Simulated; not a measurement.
# How much do the gradients of PbCl3 depend on the method?

Cell: a COD entry, its atoms then relaxed with PBE in this cell.

```cif
data_PbCl3
_symmetry_space_group_name_H-M 'P6_3/mmc'
_symmetry_Int_Tables_number 194
_cell_length_a 8.3732
_cell_length_b 8.3732
_cell_length_c 13.9808
_cell_angle_alpha 90.000
_cell_angle_beta 90.000
_cell_angle_gamma 120.000
loop_
_atom_site_label
_atom_site_type_symbol
_atom_site_symmetry_multiplicity
_atom_site_Wyckoff_symbol
_atom_site_fract_x
_atom_site_fract_y
_atom_site_fract_z
Pb Pb 4 f 0.3333 0.6667 0.3907
Cl5 Cl 6 h 0.1979 0.8021 0.2500
Cl11 Cl 6 g 0.5000 0.0000 0.5000
```

One atom of each set is listed.

First run. Level of theory: DFT, PBE, plane waves and PAW, scalar-relativistic, 420 eV cutoff, Γ-centred 5×5×3 k-points, Fermi–Dirac smearing 0.05 eV.

```json
{"site": "Pb", "V_zz (10²¹ V/m²)": "-10.95", "η": "0.00"}
{"site": "Cl5", "V_zz (10²¹ V/m²)": "-16.06", "η": "0.89"}
{"site": "Cl11", "V_zz (10²¹ V/m²)": "27.7", "η": "0.03"}
```

Second run. The same atoms and settings, except that the functional is r2SCAN and the cutoff is 500 eV.

Problem. What does the second run give?

Solution. 

| site | V_zz | η | change of V_zz |
| --- | --- | --- | --- |
| Pb | -11.01 | 0.00 | -0.06 |
| Cl5 | -15.65 | 0.93 | +0.41 |
| Cl11 | 27.4 | 0.03 | -0.35 |

The largest change of V_zz is on Cl5, from -16.06 to -15.65. In per cent, |V_zz| changes by +1 on Pb, -3 to -1 on Cl (all sites that start above 2).

The run finds no gap above 0.1 eV (a metal, or nearly one), so the gradients can move by 10 % or more with the k-mesh. Spin–orbit coupling is left out, which by the program's warning shifts gradients at and beside heavy atoms such as Pb by some per cent, and by up to a factor of two.

Timing: of two timed runs behind this (inputs of 16 atoms), the shorter took 2.4 min of wall time and the longer 3 min, on one thread of Arm Neoverse V2. Launch command: `dft run input.yaml --threads 1 --pin off --max-ram 3072MiB --backend cpu --events-out ev --progress --plain --runs-dir out`. The hosts were shared with other jobs. The program was a development build.
